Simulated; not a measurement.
Input file for the program:

Input:
```yaml
crystal:
  lattice:
    - [4.0597660369, 0.0, 0.0]
    - [0.0, 4.0597660369, 0.0]
    - [0.0, 0.0, 4.0597660369]
  atoms:
    - { symbol: Ba, position: [0.5, 0.5, 0.5] }
    - { symbol: Mo, position: [0.0, 0.0, 0.0] }
    - { symbol: O, position: [0.0, 0.5, 0.0] }
    - { symbol: O, position: [0.5, 0.0, 0.0] }
    - { symbol: O, position: [0.0, 0.0, 0.5] }
kpoints:
  mp_grid: { grid: [10, 10, 10] }
basis: { xc_grid: 2 }
hamiltonian:
  xc: pbe
  pseudopotentials: { kind: paw }
scf:
  occupations: { method: gaussian, width: 0.05 }
checkpoint: { read: metal.run }
output: { bader: true, populations: true }
```

Output (shortened):

```
Pseudopotential: Ba, paw, valence charge 10
Pseudopotential: Mo, paw, valence charge 14
Pseudopotential: O, paw, valence charge 6
Functional definition: PBE
Crystal: 5 atoms, lattice volume = 66.912 Å³
Basis set: ecut = 420 eV, 1357 PW (Γ), exchange–correlation on 60×60×60 points (8 copies of the dense FFT grid, shifted against one another)
Bands: 31, of which v1, the nominal top of the filled ones, is band 21 counted from 1 (20 counted from 0)
Symmetry: 48 space group operations
Space group: Pm-3m (ITA 221), of the structure as read, at distance tolerance 4.1e-5 Å
k-points: 56 of 1000
Stability of the state it starts from, as read at its close in the unpolarized treatment …
iter 1 solved again at ethr=5.84e-7 eV; its pass at ethr=3.10e-3 eV (dr2=2.45e-4 eV) is discarded
SCF iter   1: F=—  HF=-12612.373865 eV  |F-HF|=—  |Δ(HF+E_count)|=         —  Δρ=4.36e-7  dr2=1.38e-10  ethr=5.84e-7  ⟨swp⟩=3.1  Hψ=13567  notcnv=0
preconditioner: auto → Kerker (q_TF=auto, 2.525 Å⁻¹)
SCF iter   2: F=—  HF=-12612.373867 eV  |F-HF|=—  |Δ(HF+E_count)|=   2.37e-6  Δρ=4.37e-7  dr2=9.04e-11  ethr=1.00e-12  ⟨swp⟩=9.6  Hψ=8756  notcnv=0
SCF iter   3: F=-12612.373867 eV  HF=-12612.373867 eV  |F-HF|=3.27e-11  |Δ(HF+E_count)|=  1.09e-11  Δρ=2.80e-7  dr2=4.03e-11  ethr=1.00e-12  ⟨swp⟩=1.0  Hψ=3697  notcnv=0
SCF 1 converged in 3 iterations: F = -12612.373867 eV  dr2 = 4.03e-11
SCF converged after 3 iterations
Free energy (F): -12612.373867 eV
Harris-Foulkes:  -12612.373867 eV  (|F-HF|=3.27e-11)
Internal energy: -12612.370511 eV  (E = F + TS)
E sigma→0 (E₀):  -12612.372189 eV
Entropy (-TS):   -0.003356 eV (-0.671 meV/atom)
Fermi energy:    14.004428 eV
--- Per-component energies (eV) ---
  E_band       = -104.325512
  E_kinetic    = 1135.752522
  E_local      = -2360.044081  (includes V_loc(G=0)·N_el)
  E_nonlocal   = 342.487534
  E_hartree    = 855.895271
  E_xc         = -574.401466
  E_vxc        = -649.170049  (∫ρ·V_xc dr)
  E_paw        = -8900.194961  (= ΣΔE_a)
  E_vpaw       = -285.149602  (= ΣTr[D̂ρ^β])
  E_aug_tail   = 0.007402  (compensation charges beyond the density's cutoff)
  E_ewald      = -3111.872732
  E_smearing   = -0.003356  (= −TS)
  E_closure    = 0.000000  (closes the sum)
  Σ components = -12612.373867   (vs F -12612.373867, Δ=0.00e0)
  [band-id]    e_kinetic+e_local+e_nonlocal+2·e_hartree+e_vxc+e_vpaw+e_augmentation_tail = -104.325732   (vs E_band -104.325512, Δ=-2.20e-4)
--- Band table (eV; the first three rows and the last of 56) ---
  k-point 0: bands = ["-48.6636", "-22.7724", "-22.7724", "-22.7724", "-13.6746", "-5.9314", "-5.4933", "-5.4933", "1.1404", "1.1404", "1.1404", "8.8543", "8.8543", "8.8543", "9.7690", "9.7690", "9.7690", "10.5854", "10.5854", "10.5854", "12.2145", "12.2145", …
  k-point 1: bands = ["-48.6636", "-22.7783", "-22.7722", "-22.7722", "-13.6649", "-5.9304", "-5.4907", "-5.4631", "1.1521", "1.1521", "1.1696", "8.6086", "8.8274", "8.8274", "9.6122", "9.6122", "9.6946", "10.3046", "10.4987", "10.4987", "12.2287", "12.5172", …
  k-point 2: bands = ["-48.6634", "-22.7935", "-22.7715", "-22.7715", "-13.6396", "-5.9638", "-5.4840", "-5.3414", "1.1829", "1.1829", "1.2457", "7.9423", "8.7456", "8.7456", "9.2815", "9.2815", "9.5114", "9.7966", "10.3531", "10.3531", "12.2665", "13.1749", …
  k-point 55: bands = ["-48.6615", "-22.8267", "-22.8267", "-22.8267", "-13.4540", "-4.9250", "-4.9250", "-4.9250", "0.4614", "0.4614", "0.4614", "6.1860", "6.1860", "6.4104", "8.1344", "8.1344", "8.1344", "10.8526", "10.8526", "10.8526", "15.6675", …
--- Löwdin populations: 5 sites ---
  site symbol       q [e]
     0     Ba      8.1962
     1     Mo     12.9680
     2      O      6.8181
     3      O      6.8181
     4      O      6.8181
  spilling = 0.009082 (of n_electrons = 42.000000)
--- Bader charges: 5 sites ---
  site symbol  charge [e]  shift [e]
     0     Ba      1.5361     0.0000
     1     Mo      2.1161     0.0020
     2      O     -1.2174     0.0007
     3      O     -1.2174     0.0007
     4      O     -1.2174     0.0007
  shift: an alarm, by how much a part of what the PAW files miss would move the charge. Where it is large, compare
  with a run on PAW files of another source; a small one proves nothing
  estimated error of the sums over rays = 5.1e-4 e
```

Cost: roughly 60 core-seconds on shared cores.

The workflow started from a Materials Project entry (that database holds measured and hypothetical structures alike); the Crystallography Open Database copy checked does not list it. Its standing as an ambient phase is unchecked. Symmetry was held in the PBE relaxation; of distortions, only those at the zone centre were tested. The run is not spin-polarised. No Hubbard U is applied. Spin–orbit coupling is left out wherever it is not named.

Potentials: the later of the program's two PAW sets.

The program is a plane-wave DFT code.
